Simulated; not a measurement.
Q: BaGaSiH in space group P3m1 (No. 156; Ba on 1a, Ga on 1c, Si on 1b, H on 1c) is relaxed with the unnamed program at the r²SCAN level (PAW). What lattice parameters of the conventional cell result?

A: a = 4.272 Å, c = 5.257 Å.

Q: Give the free coordinates with the occupied sites.

A: In one choice of origin and axes:

```json
[
 {"atom": "Ba", "site": "1a", "symmetry": "3m.", "x": "0.0000", "y": "0.0000", "z": "0.0009"},
 {"atom": "Ga", "site": "1c", "symmetry": "3m.", "x": "0.6667", "y": "0.3333", "z": "0.5430"},
 {"atom": "Si", "site": "1b", "symmetry": "3m.", "x": "0.3333", "y": "0.6667", "z": "0.4577"},
 {"atom": "H", "site": "1c", "symmetry": "3m.", "x": "0.6667", "y": "0.3333", "z": "0.8721"}
]
```

Q: Is it a metal or does it have a gap at this level?

A: A gap of 0.77 eV, indirect.

The workflow started from a Materials Project entry (that database holds measured and hypothetical structures alike); the Crystallography Open Database files this formula in space group No. 156, but the cells were not matched. Whether it is the stable phase at ambient conditions was not checked. The cell was relaxed with r²SCAN under the symmetry of its start; its stability against distortions is not shown here. Spin–orbit coupling is left out wherever it is not named.

Potentials: the later of the program's two PAW sets.
